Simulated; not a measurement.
In the unnamed program at the PBEsol level (PAW), Hf2AlB2 in the hexagonal phase (P-6m2; Hf on 2h, Al on 1a, B on 1b, B on 1f) relaxes to a = 3.133 Å, c = 8.076 Å. Its formation energy from the elements is -0.77 eV/atom, with no fitted shifts.

Electronic character: metallic (no gap).

An equation-of-state fit gives a bulk modulus of 163 GPa. The highest mode at Γ lies at 827 cm⁻¹.

The start of the workflow was typed in or built on a structure type; neither database checked (COD, Materials Project) lists it. Whether it is the stable phase at ambient conditions was not checked. The cell was relaxed with PBEsol under the symmetry of its start; whether a distortion lowers the energy is not shown. No spin polarisation was allowed. As this level gives no gap, phonon frequencies hold no LO–TO term and depend on the k-mesh and smearing (Fermi–Dirac, 0.1 eV here). The references are the lowest solids computed at this level, not always the standard phases. Scalar-relativistic: spin–orbit coupling is off unless named, which matters more the heavier the elements.

Potentials: the earlier of the program's two PAW sets. The files were generated under PBE; for other functionals the program regenerates the frozen cores, and for LDA and PBEsol the local potential too.
